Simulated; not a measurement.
## Computed properties of Ni3Sn2S2

Ni$_{3}$Sn$_{2}$S$_{2}$:
```yaml
crystal:
  lattice:
    - [2.71161, 1.56555, 4.34232]
    - [-2.71161, 1.56555, 4.34232]
    - [0.00000, -3.13110, 4.34232]
  atoms:
    - { symbol: Sn, position: [0.50000, 0.50000, 0.50000] }
    - { symbol: S, position: [0.21879, 0.21879, 0.21879] }
    - { symbol: S, position: [0.78121, 0.78121, 0.78121] }
    - { symbol: Sn, position: [0.00000, 0.00000, 0.00000] }
    - { symbol: Ni, position: [0.00000, 0.50000, 0.50000] }
    - { symbol: Ni, position: [0.50000, 0.00000, 0.50000] }
    - { symbol: Ni, position: [0.50000, 0.50000, 0.00000] }
```

Space group R-3m (No. 166); conventional cell a = b = 5.423 Å, c = 13.027 Å, α = β = 90.00°, γ = 120.00°.

Method: PBEsol in a plane-wave PAW code. Geometry: relaxed at this level of theory. Other levels are named where they apply.

**Cell and energy**

```yaml
volume_per_atom: 15.80 Å³
density: 7.17 g/cm³
Formation energy from the elements (no fitted shifts): -0.45 eV/atom
```

**Electronic structure**

```yaml
electronic_character: metallic (no gap)
Density of states at the Fermi level: 0.47 states/eV per atom (mean over ±0.08 eV)
Gap with spin–orbit coupling: none (metallic)
```

**Magnetism**

```yaml
magnetic_order: non-magnetic (starting moments vanished)
```

**Mechanics**

```yaml
Bulk modulus (Birch–Murnaghan fit): 86.4 GPa
Pressure derivative B′: 5.8
```

**Charges**

```yaml
bader_charges: Sn +0.67, S -0.69, Ni +0.02 e
```

The workflow started from an entry of the Crystallography Open Database (COD). Its standing as an ambient phase is unchecked. Symmetry was held in the PBEsol relaxation; whether a distortion lowers the energy is not shown. The workflow began spin-polarised and lost its moments. The references are the lowest solids computed at this level, not always the standard phases. Spin–orbit coupling is left out wherever it is not named.

Potentials: the later of the program's two PAW sets.
